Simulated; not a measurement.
Given:

ZrSiO$_{4}$:
```
ZrSiO4
1.0
   -3.30797     3.30797     2.98854
    3.30797    -3.30797     2.98854
    3.30797     3.30797    -2.98854
Zr Si O
2 2 8
Direct
  0.00000   0.00000   0.00000
  0.75000   0.25000   0.50000
  0.50000   0.50000   0.00000
  0.25000   0.75000   0.50000
  0.13461   0.31898   0.81563
  0.06898   0.75335   0.68437
  0.50335   0.31898   0.18437
  0.06898   0.38461   0.31563
  0.61539   0.93102   0.68437
  0.68102   0.86539   0.18437
  0.24665   0.93102   0.31563
  0.68102   0.49665   0.81563
```

This is the PBEsol-relaxed structure. Tensor components refer to the Cartesian frame of this cell.

Task: All from PBEsol (plane waves, PAW), unless another level is named. Give the gap with spin–orbit coupling.

Result: 4.70 eV.

Task: Give the formation energy from the elements (no fitted shifts).

Result: -3.18 eV/atom.

Task: What about the smallest direct gap on the standard path?

Result: 4.95 eV.

Task: And the HSE06 gap on the PBEsol cell?

Result: 6.53 eV.

Task: Give the conduction-band minimum.

Result: off the standard path, at k = (0.188, 0.354, 0.229) in fractions of the reciprocal vectors.

Task: Predict the valence-band maximum.

Result: on the Γ–Z line, 14 % of the way from Γ.

Space group I4_1/amd. The PBEsol relaxation kept the symmetry of its start. No spin polarisation was allowed. The references are the lowest solids computed at this level, not always the standard phases (solids in place of the gases). Spin–orbit coupling is left out wherever it is not named.

Potentials: the later of the program's two PAW sets.
